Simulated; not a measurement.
A decomposition energy, worked out: Be3BAs

Method: DFT PBE, scalar-relativistic, plane waves, PAW. Settings: cutoff 420 eV, Γ-centred meshes spaced at most about 0.3 Å⁻¹, and about 0.25 Å⁻¹ or finer for metals (2π included), Gaussian smearing. No spin polarisation.

The zero of energy is the elements' standard structures at the same level; no fitted shifts are applied.

Temperature and zero-point effects are left out. The reference form of As is held partly by dispersion forces, which this level lacks.

A trial structure of Be3BAs (reached from: DyBPd3 type (Pm-3m) distorted into a subgroup; relaxed: space group P-4m2 (No. 115), a = 3.649 Å, c = 4.093 Å) has a formation energy of 0.351 eV/atom. At its composition the lowest mixture among the elements and 4 reference phases computed alike (others may be missing) consists of these:

```tsv
phase	source	ΔE_f (eV/atom)
Be (solid)	element	0.000
As (solid)	element	-0.001
B6As (R-3m)	Materials Project	-0.174
```

The lowest database cell of As (-0.001) lies slightly below the reference, hence the non-zero entry.

Problem. Write the balanced decomposition and find its energy per atom, per formula unit and per mole of formula units.

Solution. Balancing Be, B and As gives 6 Be3BAs → 18 Be + 5 As + B6As. The left side holds 30 atoms, and the products take 18/30 (Be), 5/30 (As) and 7/30 (B6As) of them. The mixture therefore lies at 18/30 × (0.000) + 5/30 × (-0.001) + 7/30 × (-0.174) = -0.041 eV/atom. The reaction energy is -0.041 − (0.351) = -0.392 eV/atom. Times 5 atoms that is -1.960 eV per Be3BAs, and times 96.485 it is -189 kJ per mole of Be3BAs. Decomposition is downhill, so the trial structure is unstable against this mixture.
